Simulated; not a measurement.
In DFT-PBE with PAW potentials, N in the hexagonal phase (P6_3/mmc; N on 4f) relaxes to a = 4.417 Å, c = 7.528 Å.

The Kohn–Sham gap is 7.46 eV (indirect). The valence maximum lies at Γ and the conduction minimum at K (2 equivalent valleys).

The workflow started from a Materials Project entry (that database holds measured and hypothetical structures alike); the Crystallography Open Database copy checked does not list it. It is not the usual solid phase (space group No. 205). The PBE relaxation kept the symmetry of its start; its stability against distortions is not shown here. The substance is a gas or liquid at ambient conditions. A crystal of weakly bound molecules computed without a dispersion correction: the cell and the soft elastic constants depend strongly on that.

Potentials: the later of the program's two PAW sets.
